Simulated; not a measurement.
Al$_{3}$SiCN$_{3}$:
Space group P3m1 (No. 156); a = b = 3.1263 Å, c = 9.9864 Å, α = β = 90.00°, γ = 120.00°

| atom | site | symmetry | x | y | z |
|---|---|---|---|---|---|
| Al | 1c | 3m. | 0.6667 | 0.3333 | 0.9994 |
| N | 1c | 3m. | 0.6667 | 0.3333 | 0.1950 |
| Al | 1a | 3m. | 0.0000 | 0.0000 | 0.2453 |
| N | 1a | 3m. | 0.0000 | 0.0000 | 0.4405 |
| Al | 1c | 3m. | 0.6667 | 0.3333 | 0.4905 |
| N | 1c | 3m. | 0.6667 | 0.3333 | 0.6875 |
| Si | 1a | 3m. | 0.0000 | 0.0000 | 0.7616 |
| C | 1a | 3m. | 0.0000 | 0.0000 | 0.9346 |

Relaxed with PBEsol. Plane-wave PAW PBEsol gives a gap of 0.38 eV.

Task: What gap does HSE06 give on the same cell (PAW)?

Result: 1.41 eV, 1.02 eV more. The hybrid was solved on a coarser mesh and at special points; the gap given is the minimum over both.

```json
[
 {"k": "Γ", "v1 PBEsol": "0.00", "c1 PBEsol": "0.38", "v1 HSE06": "0.00", "c1 HSE06": "1.41"},
 {"k": "A", "v1 PBEsol": "0.00", "c1 PBEsol": "0.66", "v1 HSE06": "[?]", "c1 HSE06": "[?]"},
 {"k": "K", "v1 PBEsol": "-2.69", "c1 PBEsol": "1.91", "v1 HSE06": "[?]", "c1 HSE06": "[?]"},
 {"k": "H", "v1 PBEsol": "-3.11", "c1 PBEsol": "2.40", "v1 HSE06": "[?]", "c1 HSE06": "[?]"},
 {"k": "M", "v1 PBEsol": "-1.11", "c1 PBEsol": "0.79", "v1 HSE06": "-1.21", "c1 HSE06": "1.81"},
 {"k": "L", "v1 PBEsol": "-1.13", "c1 PBEsol": "0.74", "v1 HSE06": "[?]", "c1 HSE06": "[?]"}
]
```

Task: Top valence (v1) and lowest conduction level (c1) in eV from each method's valence maximum (which need not be a listed point): supply the withheld HSE06 values.

Result: 
- H, v1 HSE06: -3.39
- H, c1 HSE06: 3.50
- L, v1 HSE06: -1.23
- L, c1 HSE06: 1.77
- A, v1 HSE06: 0.00
- A, c1 HSE06: 1.67
- K, v1 HSE06: -2.98
- K, c1 HSE06: 2.98

Cost on shared cores: the PBEsol run (SCF on a 10×10×3 mesh, then bands and DOS) about 110 core-seconds (a rough figure), the HSE06 run (SCF on 6×6×2, then a few points) very roughly 4 core-minutes; the tasks are unlike.

The start of the workflow was typed in or built on a structure type; neither database checked (COD, Materials Project) lists it. Its standing as an ambient phase is unchecked. The PBEsol relaxation kept the symmetry of its start; whether a distortion lowers the energy is not shown.

Potentials: the earlier of the program's two PAW sets. The files were generated under PBE; for other functionals the program regenerates the frozen cores, and for LDA and PBEsol the local potential too.
